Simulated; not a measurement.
# CsCl-type AcSb

Computed with an electronic-structure code (plane waves, PAW, 600 eV cutoff): PBE, scalar-relativistic, no spin polarisation, Γ-centred 8×8×8 mesh, 0.05 eV Gaussian smearing; PAW files: the program's generated set soft_2.

```xyz
2
Lattice="4.0966 0.0000 0.0000 0.0000 4.0966 0.0000 0.0000 0.0000 4.0966" Properties=species:S:1:pos:R:3 pbc="T T T"
Ac    0.0000    0.0000    0.0000
Sb    2.0483    2.0483    2.0483
```

The start was a prototype's sites filled with these elements, not a measured cell.

The cell above was scaled in volume, its shape and atoms being fixed by the lattice's symmetry. Energies are counted from the cell above.

Cell and atoms are those of this level's equilibrium.

| V (Å³/atom) | ΔE (meV/atom) | P (GPa) |
| --- | --- | --- |
| 32.48 | 18.0 | 3.2 |
| 33.00 | 9.2 | 2.2 |
| 33.69 | 2.2 | 1.1 |
| 34.37 | 0.0 | 0.0 |
| 35.06 | ? | ? |
| 35.75 | 8.1 | -1.8 |
| 36.78 | 23.7 | -3.0 |
| 37.81 | 46.1 | -3.9 |

Problem. Fill in the withheld row.

Solution. ΔE (meV/atom): 2.1, P (GPa): -1.0.

Problem. What do the points give for the equilibrium volume, the bulk modulus and its pressure derivative (third-order Birch–Murnaghan)?

Solution. V0 = 34.37 Å³/atom, B0 = 51 GPa, B0′ = 4.2.

B0·V0 = 50.5 GPa × 34.37 Å³ = 10.84 eV/atom sets the scale: near the minimum ΔE ≈ ½ B0 V0 x², with x = V/V0 − 1, and a pressure of 0.5 GPa squeezes the volume by about 1 %. At the ends of the curve: x = −5.5 % predicts 16.3 meV/atom and the run gives 18.0; x = +10.0 % predicts 54.4 meV/atom and the run gives 46.1. The curve is steeper than the parabola on the compressed side and flatter on the expanded side: the bulk modulus rises with pressure.

No spin–orbit coupling, a notable omission for heavy elements. The run is a metal.

Run times: 8 of the runs behind this (PBE single point; inputs of 2 atoms) needed 2.9 to 15 s of wall time each (median 3.3 s), on 2 threads of Arm Neoverse V2. Launch command: `dft run input.yaml --threads 2 --pin off --max-ram 3072MiB --backend cpu --events-out ev --progress --plain --runs-dir out`. The hosts were shared, so the times are rough. The program was a development build.
